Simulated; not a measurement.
**TiPd₃: stiffness from a series of strains**

```xyz
4
Lattice="3.8200 0.0000 0.0000 0.0000 3.8200 0.0000 0.0000 0.0000 3.8200" Properties=species:S:1:pos:R:3 pbc="T T T"
Ti    0.0000    0.0000    0.0000
Pd    0.0000    1.9100    1.9100
Pd    1.9100    0.0000    1.9100
Pd    1.9100    1.9100    0.0000
```

Atom numbers follow the list: Ti1, Pd2, Pd3, Pd4.

Conventional cell: a = 3.820 Å, b = 3.820 Å, c = 3.820 Å, α = 90.00°, β = 90.00°, γ = 90.00°. Ti (atom 1) has 12 Pd at 2.70 Å as nearest neighbours. Pd (atom 2) is surrounded by 4 Ti at 2.70 Å and 8 Pd at 2.70 Å.

The cell is COD entry 1522883, as deposited and not checked against the literature; nothing was relaxed.

Spin polarisation is left out, and whether a magnetic state lies lower isn't shown here.

Level of theory: DFT, LDA, all-electron LAPW, scalar-relativistic.

Settings: a Γ-centred 11×11×11 k mesh, Fermi–Dirac smearing of 0.05 eV, basis error target 1 meV/atom, no spin polarisation.

The strain is applied along the Cartesian axes of the cell as listed (the other components stay zero). Fractional coordinates are held (clamped ions).

σ is the change of stress from the unstrained cell, whose pressure is 2.35 GPa (positive in compression); in σ tension is positive, so slopes are stress–strain coefficients at that pressure. In a metal the k mesh adds noise.

Only quantities that a quadratic follows smoothly over the whole series are listed; rougher ones are left out.

```tsv
εzz	σzz (GPa)	σxx (GPa)
-0.0200	-7.31	-4.01
-0.0100	-3.56	-1.92
0.0000	0.00	0.00
0.0200	6.56	3.42
```

Question: Fit the series and read off the stiffness at zero strain.

Answer: Least-squares fits y = p0 + p1 x + p2 x² to the rows give σzz (GPa): p1 = 347, p2 = -940; σxx (GPa): p1 = 186, p2 = -750. So C11 = 347 GPa and C12 = 186 GPa, which gives B = (C11 + 2 C12)/3 = 240 GPa.

Question: One run, at εzz = 0.0100, is withheld. Predict its row.

Answer: The fits give 3.37, 1.79; the run gave 3.37, 1.78.

Timing: 5 timed runs behind this (inputs of 4 atoms) needed 3.4 to 4.7 min of wall time each (median 4.6 min), on one thread of Arm Neoverse V1. Launch command: `dft run input.yaml --threads 1 --pin off --max-ram 4096MiB --backend cpu --events-out ev --progress --plain --runs-dir out`. The hosts were shared, so the times are rough. The program was a development build.
